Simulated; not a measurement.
A run. Input:

Input:
```yaml
crystal:
  lattice:
    - [0.0, 4.8200351011, 4.8200351011]
    - [4.8200351011, 0.0, 4.8200351011]
    - [4.8200351011, 4.8200351011, 0.0]
  atoms:
    - { symbol: C, position: [0.75, 0.75, 0.75] }
    - { symbol: C, position: [0.5, 0.5, 0.5] }
    - { symbol: C, position: [0.8414727996, 0.8414727996, 0.8414727996] }
    - { symbol: C, position: [0.4085272004, 0.4085272004, 0.4085272004] }
    - { symbol: C, position: [0.8414727996, 0.8414727996, 0.4755816013] }
    - { symbol: C, position: [0.4085272004, 0.7744183987, 0.4085272004] }
    - { symbol: C, position: [0.4755816013, 0.8414727996, 0.8414727996] }
    - { symbol: C, position: [0.4085272004, 0.4085272004, 0.7744183987] }
    - { symbol: C, position: [0.8414727996, 0.4755816013, 0.8414727996] }
    - { symbol: C, position: [0.7744183987, 0.4085272004, 0.4085272004] }
    - { symbol: C, position: [0.62114435, 0.3886496645, 0.9951029928] }
    - { symbol: C, position: [0.9951029928, 0.62114435, 0.3886496645] }
    - { symbol: C, position: [0.3886496645, 0.9951029928, 0.62114435] }
    - { symbol: C, position: [0.8613503355, 0.62885565, 0.2548970072] }
    - { symbol: C, position: [0.62885565, 0.2548970072, 0.8613503355] }
    - { symbol: C, position: [0.2548970072, 0.8613503355, 0.62885565] }
    - { symbol: C, position: [0.9951029928, 0.9951029928, 0.62114435] }
    - { symbol: C, position: [0.3886496645, 0.9951029928, 0.9951029928] }
    - { symbol: C, position: [0.62114435, 0.9951029928, 0.3886496645] }
    - { symbol: C, position: [0.62885565, 0.8613503355, 0.2548970072] }
    - { symbol: C, position: [0.2548970072, 0.62885565, 0.2548970072] }
    - { symbol: C, position: [0.8613503355, 0.2548970072, 0.2548970072] }
    - { symbol: C, position: [0.3886496645, 0.62114435, 0.9951029928] }
    - { symbol: C, position: [0.62114435, 0.9951029928, 0.9951029928] }
    - { symbol: C, position: [0.9951029928, 0.3886496645, 0.9951029928] }
    - { symbol: C, position: [0.2548970072, 0.2548970072, 0.62885565] }
    - { symbol: C, position: [0.2548970072, 0.8613503355, 0.2548970072] }
    - { symbol: C, position: [0.2548970072, 0.62885565, 0.8613503355] }
    - { symbol: C, position: [0.9951029928, 0.9951029928, 0.3886496645] }
    - { symbol: C, position: [0.9951029928, 0.3886496645, 0.62114435] }
    - { symbol: C, position: [0.9951029928, 0.62114435, 0.9951029928] }
    - { symbol: C, position: [0.2548970072, 0.2548970072, 0.8613503355] }
    - { symbol: C, position: [0.8613503355, 0.2548970072, 0.62885565] }
    - { symbol: C, position: [0.62885565, 0.2548970072, 0.2548970072] }
kpoints:
  mp_grid: { grid: [5, 5, 5] }
basis: { xc_grid: 2 }
hamiltonian:
  xc: pbe
  pseudopotentials: { kind: paw }
scf:
  occupations: { method: gaussian, width: 0.01 }
relax:
  f_tol: 0.01
  max_steps: 60
  cell: { stress_tol: 0.03 }
output: { eigenvalues: true }
```

Output (shortened):

```
Pseudopotential: C, paw, valence charge 4
Functional definition: PBE
Crystal: 34 atoms, lattice volume = 223.965 Å³
Basis set: ecut = 420 eV, 4381 PW (Γ), exchange–correlation on 96×96×96 points (8 copies of the dense FFT grid, shifted against one another)
Bands: 102, of which v1, the nominal top of the filled ones, is band 68 counted from 1 (67 counted from 0)
Symmetry: 48 space group operations
Space group: Fd-3m (ITA 227), of the structure as read, at distance tolerance 6.1e-5 Å
k-points: 10 of 125
SCF iter   1: F=—  HF=-8525.011475 eV  |F-HF|=—  |Δ(HF+E_count)|=         —  Δρ=4.17e-3  dr2=2.96e-2  ethr=1.77e-3  ⟨swp⟩=7.1  Hψ=4713  notcnv=0  defer=106
preconditioner: auto → Resta (q_TF=auto, 2.511 Å⁻¹)
SCF iter   2: F=—  HF=-8525.021103 eV  |F-HF|=—  |Δ(HF+E_count)|=   9.63e-3  Δρ=2.34e-3  dr2=1.07e-2  ethr=2.17e-5  ⟨swp⟩=2.4  Hψ=1901  notcnv=0  defer=278
SCF iter   3: F=—  HF=-8525.026326 eV  |F-HF|=—  |Δ(HF+E_count)|=   5.22e-3  Δρ=4.73e-4  dr2=1.04e-3  ethr=7.84e-6  ⟨swp⟩=3.0  Hψ=1328  notcnv=0  defer=278
SCF iter   4: F=—  HF=-8525.026945 eV  |F-HF|=—  |Δ(HF+E_count)|=   6.19e-4  Δρ=2.28e-4  dr2=1.34e-4  ethr=7.67e-7  ⟨swp⟩=2.6  Hψ=1294  notcnv=0  defer=278
SCF iter   5: F=—  HF=-8525.027141 eV  |F-HF|=—  |Δ(HF+E_count)|=   1.96e-4  Δρ=6.39e-5  dr2=6.73e-6  ethr=9.88e-8  ⟨swp⟩=2.7  Hψ=1497  notcnv=0  defer=278
SCF iter   6: F=—  HF=-8525.026931 eV  |F-HF|=—  |Δ(HF+E_count)|=   2.10e-4  Δρ=2.05e-5  dr2=5.14e-7  ethr=4.95e-9  ⟨swp⟩=2.0  Hψ=1442  notcnv=0  defer=278
SCF iter   7: F=-8525.026933 eV  HF=-8525.026933 eV  |F-HF|=5.36e-8  |Δ(HF+E_count)|=   1.07e-6  Δρ=5.47e-6  dr2=6.44e-8  ethr=7.35e-11  ⟨swp⟩=16.3  Hψ=6204  notcnv=0
SCF 1 converged in 7 iterations: F = -8525.026933 eV  dr2 = 6.44e-8
relax step   1: F+E_penalty+E_count = -8525.02693257 eV  Δ(F+E_penalty+E_count) = +0.000e0 eV  max|allowed force component| = 5.132e-4 eV/Å  Δτ_max = 0.0000 Å  P = +0.006 GPa  Ω = 223.965 Å³  (7 SCF iters, dr2 threshold 1.00e-7 eV, accepted)
Crystal: 34 atoms, lattice volume = 223.965 Å³
iter 1 solved again at ethr=1.65e-7 eV; its pass at ethr=3.10e-3 eV (dr2=2.24e-4 eV) is discarded
SCF iter   1: F=—  HF=-8525.027132 eV  |F-HF|=—  |Δ(HF+E_count)|=         —  Δρ=5.43e-6  dr2=6.64e-8  ethr=1.65e-7  ⟨swp⟩=9.4  Hψ=8839  notcnv=0  defer=2
preconditioner: auto → Resta (q_TF=auto, 2.511 Å⁻¹)
SCF iter   2: F=—  HF=-8525.026933 eV  |F-HF|=—  |Δ(HF+E_count)|=   1.99e-4  Δρ=2.62e-6  dr2=1.01e-8  ethr=4.88e-11  ⟨swp⟩=3.4  Hψ=2267  notcnv=0  defer=2
SCF iter   3: F=—  HF=-8525.026933 eV  |F-HF|=—  |Δ(HF+E_count)|=   3.38e-8  Δρ=9.99e-7  dr2=1.66e-9  ethr=7.40e-12  ⟨swp⟩=2.0  Hψ=1542  notcnv=0  defer=2
SCF iter   4: F=-8525.026933 eV  HF=-8525.026933 eV  |F-HF|=1.60e-10  |Δ(HF+E_count)|=   9.29e-9  Δρ=1.52e-7  dr2=6.54e-11  ethr=1.00e-12  ⟨swp⟩=7.7  Hψ=4889  notcnv=0
SCF 2 converged in 4 iterations: F = -8525.026933 eV  dr2 = 6.54e-11
relax step   2: F+E_penalty+E_count = -8525.02693260 eV  Δ(F+E_penalty+E_count) = -3.474e-8 eV  max|allowed force component| = 5.273e-4 eV/Å  Δτ_max = 0.0000 Å  P = +0.006 GPa  Ω = 223.965 Å³  stress off target by 6.44e-3 GPa  SCF on the basis re-selected at …
basis re-selected at this cell: Δ(F+E_penalty+E_count) = -3.474e-8 eV, ΔP = +0.000 GPa vs the last step
the relaxation is at rest under the 48 symmetry operations that the run kept from its start: a minimum is not shown …
SCF converged after 4 iterations
Stability not checked: this state was not tested for a lower state beside it, because too few of the mixer's solves of this state at the end of the SCF gave a …
Free energy (F): -8525.026933 eV
Harris-Foulkes:  -8525.026933 eV  (|F-HF|=1.60e-10)
Internal energy: -8525.026933 eV  (E = F + TS)
E sigma→0 (E₀):  -8525.026933 eV
Fermi energy:    10.852282 eV
--- Per-component energies (eV) ---
  E_band       = 306.838402
  E_kinetic    = 3110.898836
  E_local      = -3368.151689  (includes V_loc(G=0)·N_el)
  E_nonlocal   = 910.582699
  E_hartree    = 961.944007
  E_xc         = -1650.530106
  E_vxc        = -2047.647489  (∫ρ·V_xc dr)
  E_paw        = -3370.617256  (= ΣΔE_a)
  E_vpaw       = -222.732319  (= ΣTr[D̂ρ^β])
  E_aug_tail   = 0.000276  (compensation charges beyond the density's cutoff)
  E_ewald      = -5119.153699
  E_smearing   =  0.000000  (= −TS)
  E_closure    = 0.000000  (closes the sum)
  Σ components = -8525.026933   (vs F -8525.026933, Δ=0.00e0)
  [band-id]    e_kinetic+e_local+e_nonlocal+2·e_hartree+e_vxc+e_vpaw+e_augmentation_tail = 306.838326   (vs E_band 306.838402, Δ=-7.62e-5)
--- Forces (eV/Å), atoms counted from 1 ---
  atom   1  C      0.00000000     0.00000000     0.00000000
  atom   2  C      0.00000000     0.00000000     0.00000000
  atom   3  C      0.00032300     0.00032300     0.00032300
  atom   4  C     -0.00032300    -0.00032300    -0.00032300
  atom   5  C     -0.00032300    -0.00032300     0.00032300
  atom   6  C      0.00032300    -0.00032300     0.00032300
  atom   7  C      0.00032300    -0.00032300    -0.00032300
  atom   8  C      0.00032300     0.00032300    -0.00032300
  atom   9  C     -0.00032300     0.00032300    -0.00032300
  atom  10  C     -0.00032300     0.00032300     0.00032300
  atom  11  C      0.00052730    -0.00052730     0.00022794
  atom  12  C      0.00022794     0.00052730    -0.00052730
  atom  13  C     -0.00052730     0.00022794     0.00052730
  atom  14  C      0.00052730    -0.00052730    -0.00022794
  atom  15  C     -0.00052730    -0.00022794     0.00052730
  atom  16  C     -0.00022794     0.00052730    -0.00052730
  atom  17  C     -0.00052730    -0.00052730    -0.00022794
  atom  18  C     -0.00022794     0.00052730     0.00052730
  atom  19  C      0.00052730     0.00022794    -0.00052730
  atom  20  C     -0.00052730     0.00052730    -0.00022794
  atom  21  C      0.00052730     0.00022794     0.00052730
  atom  22  C      0.00022794    -0.00052730    -0.00052730
  atom  23  C     -0.00052730     0.00052730     0.00022794
  atom  24  C     -0.00022794    -0.00052730    -0.00052730
  atom  25  C      0.00052730    -0.00022794     0.00052730
  atom  26  C      0.00052730     0.00052730     0.00022794
  atom  27  C     -0.00052730     0.00022794    -0.00052730
  atom  28  C     -0.00022794    -0.00052730     0.00052730
  atom  29  C      0.00052730     0.00052730    -0.00022794
  atom  30  C      0.00022794    -0.00052730     0.00052730
  atom  31  C     -0.00052730    -0.00022794    -0.00052730
  atom  32  C     -0.00052730    -0.00052730     0.00022794
  atom  33  C      0.00052730    -0.00022794    -0.00052730
  atom  34  C      0.00022794     0.00052730     0.00052730
  max |Σ_I F_I| component: 1.10e-17 eV/Å
--- Stress (GPa, compression-positive) ---
        0.006445       0.000000       0.000000
        0.000000       0.006445       0.000000
        0.000000       0.000000       0.006445
  P = ⅓ Tr σ = 0.0064 GPa (0.064 kbar)
--- Band table (eV; the first three rows and the last of 10) ---
  k-point 0: bands = ["-9.7469", "-6.8380", "-6.7855", "-6.7855", "-6.7855", "-5.8102", "-5.8102", "-5.8102", "-5.7001", "-5.7001", "-4.6106", "-4.6106", "-4.6106", "-4.5145", "-1.1621", "-1.1621", "-1.0242", "-1.0242", "-1.0242", "-0.5410", "0.6932", …
  k-point 1: bands = ["-9.6106", "-7.5481", "-6.8570", "-6.8345", "-6.8345", "-6.0906", "-6.0906", "-5.5019", "-5.5019", "-5.2129", "-4.5324", "-4.1238", "-4.0223", "-4.0223", "-2.2214", "-2.2214", "-0.9266", "-0.4222", "-0.4222", "-0.3383", "0.1791", …
  k-point 2: bands = ["-9.2273", "-8.4191", "-6.9082", "-6.8018", "-6.8018", "-6.5499", "-6.5499", "-5.0226", "-4.8107", "-4.8107", "-4.3212", "-3.7038", "-3.7038", "-2.8036", "-2.5162", "-2.5162", "-1.2837", "-1.2837", "-1.1438", "-0.7119", "-0.4745", …
  k-point 9: bands = ["-8.8825", "-8.2778", "-7.9806", "-7.7065", "-6.4740", "-6.3316", "-5.7504", "-5.2871", "-4.6672", "-4.0947", "-3.6858", "-3.6466", "-3.2622", "-2.9835", "-2.4667", "-2.4277", "-2.2800", "-1.6720", "-1.4952", "-0.7456", "-0.3434", …
--- Relaxed structure (1 steps of the walk, 1 accepted, 1 SCFs on fresh bases) ---
  F+E_penalty+E_count = -8525.02693260 eV   max|allowed force component| = 5.273e-4 eV/Å   (the final SCF, on the basis selected at the relaxed cell)
  cell:  # Å, volume = 223.9652 Å³
    - [0.0, 4.8200351011, 4.8200351011]
    - [4.8200351011, 0.0, 4.8200351011]
    - [4.8200351011, 4.8200351011, 0.0]
  atoms:
    - { symbol: C, position: [0.7499999999999999, 0.7499999999999999, 0.7499999999999999] }
    - { symbol: C, position: [0.49999999999999994, 0.49999999999999994, 0.49999999999999994] }
    - { symbol: C, position: [0.841472799575, 0.841472799575, 0.841472799575] }
    - { symbol: C, position: [0.40852720042499996, 0.40852720042499996, 0.40852720042499996] }
    - { symbol: C, position: [0.841472799575, 0.841472799575, 0.47558160127500004] }
    - { symbol: C, position: [0.40852720042499996, 0.7744183987249997, 0.4085272004249999] }
    - { symbol: C, position: [0.47558160127500004, 0.841472799575, 0.841472799575] }
    - { symbol: C, position: [0.40852720042499996, 0.40852720042499996, 0.7744183987249997] }
    - { symbol: C, position: [0.841472799575, 0.47558160127500004, 0.841472799575] }
    - { symbol: C, position: [0.7744183987249997, 0.40852720042499996, 0.4085272004249999] }
    - { symbol: C, position: [0.6211443499749999, 0.38864966447500005, 0.9951029927749998] }
    - { symbol: C, position: [0.9951029927749998, 0.6211443499749999, 0.38864966447500005] }
    - { symbol: C, position: [0.38864966447500005, 0.9951029927749998, 0.6211443499749999] }
    - { symbol: C, position: [0.8613503355249998, 0.628855650025, 0.2548970072250001] }
    - { symbol: C, position: [0.628855650025, 0.254897007225, 0.8613503355249998] }
    - { symbol: C, position: [0.254897007225, 0.8613503355249998, 0.628855650025] }
    - { symbol: C, position: [0.9951029927749998, 0.9951029927749998, 0.6211443499749999] }
    - { symbol: C, position: [0.38864966447500005, 0.9951029927749998, 0.9951029927749998] }
    - { symbol: C, position: [0.6211443499749999, 0.9951029927749998, 0.38864966447500005] }
    - { symbol: C, position: [0.628855650025, 0.8613503355249998, 0.2548970072250001] }
    - { symbol: C, position: [0.254897007225, 0.628855650025, 0.254897007225] }
    - { symbol: C, position: [0.8613503355249998, 0.254897007225, 0.2548970072250001] }
    - { symbol: C, position: [0.38864966447500005, 0.6211443499749999, 0.9951029927749998] }
    - { symbol: C, position: [0.6211443499749999, 0.9951029927749998, 0.9951029927749998] }
    - { symbol: C, position: [0.9951029927749998, 0.38864966447500005, 0.9951029927749998] }
    - { symbol: C, position: [0.254897007225, 0.254897007225, 0.628855650025] }
    - { symbol: C, position: [0.254897007225, 0.8613503355249998, 0.2548970072250001] }
    - { symbol: C, position: [0.254897007225, 0.628855650025, 0.8613503355249998] }
    - { symbol: C, position: [0.9951029927749998, 0.9951029927749998, 0.38864966447500005] }
    - { symbol: C, position: [0.9951029927749998, 0.38864966447500005, 0.6211443499749999] }
    - { symbol: C, position: [0.9951029927749998, 0.6211443499749999, 0.9951029927749998] }
    - { symbol: C, position: [0.254897007225, 0.254897007225, 0.8613503355249998] }
    - { symbol: C, position: [0.8613503355249998, 0.254897007225, 0.628855650025] }
    - { symbol: C, position: [0.628855650025, 0.254897007225, 0.254897007225] }
```

Cost: around 30 core-seconds (rough) on shared cores.

The start of the workflow was typed in or built on a structure type. Its sites differ from those of the usual phase in this space group: another stacking or structure type. Symmetry was held in the PBE relaxation; whether a distortion lowers the energy is not shown.

Potentials: the later of the program's two PAW sets.

The program is a plane-wave DFT code.
